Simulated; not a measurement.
Ta:
```
Ta
1.0
    0.00000     3.00048     3.00048
    3.00048     0.00000     3.00048
    3.00048     3.00048     0.00000
Ta
2
Direct
  0.00000   0.00000   0.00000
  0.25000   0.25000   0.25000
```

Relaxed with PBEsol. Special points in fractions of this cell's reciprocal vectors: Γ (0.000, 0.000, 0.000); X (0.500, 0.000, 0.500); U (0.625, 0.250, 0.625); K (0.375, 0.375, 0.750); L (0.500, 0.500, 0.500); W (0.500, 0.250, 0.750).

Question: List the band energies nearest the Fermi level at these points for the unnamed program at the PBEsol with spin–orbit coupling level (PAW).

Answer: In eV from the Fermi level; about four levels below and three above (degenerate sets whole), none deeper than 8.9 eV; points with the same levels are listed once.

```json
[
 {"k": "Γ", "below": "-0.24 -0.24 -0.24 -0.24", "above": "1.89 1.89 2.25 2.25 2.25 2.25"},
 {"k": "X", "below": "-0.26 -0.26 -0.26 -0.26", "above": "1.88 1.88 1.88 1.88"},
 {"k": "U", "below": "-0.74 -0.74 -0.67 -0.67", "above": "1.02 1.02 1.33 1.33"},
 {"k": "L", "below": "-0.33 -0.33 -0.05 -0.05", "above": "3.22 3.22 3.45 3.45"},
 {"k": "W", "below": "-1.21 -1.21 -1.08 -1.08", "above": "0.60 0.60 0.75 0.75"}
]
```

Space group Fd-3m (diamond). The start of the workflow was typed in or built on a structure type; neither database checked (COD, Materials Project) lists it. It is not the phase usual at ambient conditions (space group No. 229). The cell was relaxed with PBEsol under the symmetry of its start. At this level the phase is mechanically unstable. The run is not spin-polarised.

Potentials: the earlier of the program's two PAW sets. The files were generated under PBE; for other functionals the program regenerates the frozen cores, and for LDA and PBEsol the local potential too.
